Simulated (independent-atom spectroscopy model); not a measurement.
Model calculation of the specular X-ray reflectivity by Parratt recursion with Névot-Croce roughness and Henke factors; no beam divergence or background; θ is the grazing angle of incidence, not 2θ. Photon energy 6930.3 eV (λ = 1.7890 Å).

Q: A film of TiN lies on Al₂O₃ (density 3.95 g/cm³, roughness 0.56 nm). What thickness, density and surface roughness give this curve?

(θ (°), log₁₀ R): (0.080, -0.02), (0.110, -0.02), (0.140, -0.03), (0.170, -0.04), (0.200, -0.05), (0.230, -0.06), (0.260, -0.08), (0.290, -0.11), (0.320, -0.16), (0.350, -0.32), (0.380, -0.77), (0.410, -0.96), (0.440, -1.28), (0.470, -1.46), (0.500, -1.53), (0.530, -1.77), (0.560, -1.96), (0.590, -1.97), (0.620, -2.07), (0.650, -2.31), (0.680, -2.41), (0.710, -2.39), (0.740, -2.49), (0.770, -2.72), (0.800, -2.80), (0.830, -2.76), (0.860, -2.84), (0.890, -3.05), (0.920, -3.16), (0.950, -3.11), (0.980, -3.14), (1.010, -3.33), (1.040, -3.50), (1.070, -3.45), (1.100, -3.43), (1.130, -3.57), (1.160, -3.79), (1.190, -3.80), (1.220, -3.73), (1.250, -3.81), (1.280, -4.02), (1.310, -4.14), (1.340, -4.05), (1.370, -4.05), (1.400, -4.22), (1.430, -4.44), (1.460, -4.40), (1.490, -4.32), (1.520, -4.42), (1.550, -4.66), (1.580, -4.75), (1.610, -4.64), (1.640, -4.64), (1.670, -4.83), (1.700, -5.07), (1.730, -4.99), (1.760, -4.90), (1.790, -5.01), (1.820, -5.28), (1.850, -5.38)

A: The curve was made with thickness 37.2 nm, density 4.66 g/cm³ and roughness 0.73 nm. In a fit the fringe spacing fixes the thickness, the fringe contrast, and the critical angle where the film's is the higher one, the density, and the decay at high angle the roughness. Three successive clear minima on this grid, from 1.43° to 1.7°, give λ/(2Δsin θ) ≈ 38 nm without a refraction correction.
